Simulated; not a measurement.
Input:

Co2Li5Nb5O18:
```
Co2Li5Nb5O18
1.0
    5.12148     0.00000     0.00000
   -2.56074     4.43533     0.00000
    0.00000     0.00000    13.83742
Co Li Nb O
2 5 5 18
Direct
  0.00000   0.00000   0.20450
  0.00000   0.00000   0.98903
  0.66667   0.33333   0.04747
  0.66667   0.33333   0.55644
  0.33333   0.66667   0.38671
  0.33333   0.66667   0.88929
  0.00000   0.00000   0.72364
  0.33333   0.66667   0.16229
  0.66667   0.33333   0.33771
  0.00000   0.00000   0.50384
  0.33333   0.66667   0.67041
  0.66667   0.33333   0.83737
  0.02739   0.70879   0.10516
  0.68140   0.97261   0.10516
  0.00760   0.36640   0.27009
  0.29121   0.31860   0.10516
  0.35880   0.99240   0.27009
  0.63360   0.64120   0.27009
  0.70063   0.04375   0.43621
  0.34312   0.29937   0.43621
  0.67636   0.71074   0.60287
  0.95625   0.65688   0.43621
  0.03437   0.32364   0.60287
  0.28926   0.96563   0.60287
  0.36674   0.37716   0.76968
  0.01043   0.63326   0.76968
  0.34133   0.04554   0.93575
  0.62284   0.98957   0.76968
  0.70421   0.65867   0.93575
  0.95446   0.29579   0.93575
```
The run is spin-polarised; directions of the spins, atom by atom: ↑ ↑ 0 0 0 0 0 0 0 0 0 0 0 0 0 0 0 0 0 0 0 0 0 0 0 0 ↑ 0 ↑ ↑.

This is the r²SCAN-relaxed structure.

### Question
All from DFT-r²SCAN with PAW potentials, unless another level is named. Predict the band gap.

### Answer
0.15 eV (direct).

### Question
And the formation energy from the elements (no fitted shifts)?

### Answer
-2.44 eV/atom.

### Question
What about the valence-band maximum?

### Answer
at L.

Space group P3. The start of the workflow was typed in or built on a structure type; neither database checked (COD, Materials Project) lists it. Whether it is the stable phase at ambient conditions was not checked. The cell was relaxed with r²SCAN under the symmetry of its start; its stability against distortions is not shown here. The final state is ferromagnetic, chosen from 2 collinear starts compared on coarse meshes (ties went to the first, and starts can fall back to one state), not a proven ground state. Other orbital occupations within this spin state were not tried. No Hubbard U is applied. The references are the lowest solids computed at this level, not always the standard phases (solids in place of the gases). Scalar-relativistic: spin–orbit coupling is off unless named, which matters more the heavier the elements.

Potentials: the later of the program's two PAW sets.
